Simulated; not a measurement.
AlN:
Space group F-43m (No. 216); a = 4.342 Å, b = 4.342 Å, c = 4.342 Å, α = 90.00°, β = 90.00°, γ = 90.00°

```
atom  site  symmetry       x       y       z
----  ----  --------  ------  ------  ------
Al      4a      -43m  0.0000  0.0000  0.0000
N       4d      -43m  0.7500  0.7500  0.7500
```
(The calculation used a cell of 2 atoms; values per cell refer to that cell.)

Relaxed with LDA.

Decompose the optical modes at the zone centre into irreducible representations, and say which are infrared and Raman allowed.

Point group -43m: Γ_opt = T2. Infrared: T2. Raman: T2.

Assign frequencies (DFPT, LDA in a plane-wave PAW code; without the LO–TO term).

T2 665 cm⁻¹.

The cell was relaxed with LDA under the symmetry of its start.

Potentials: the earlier of the program's two PAW sets. The files were generated under PBE; for other functionals the program regenerates the frozen cores, and for LDA and PBEsol the local potential too.
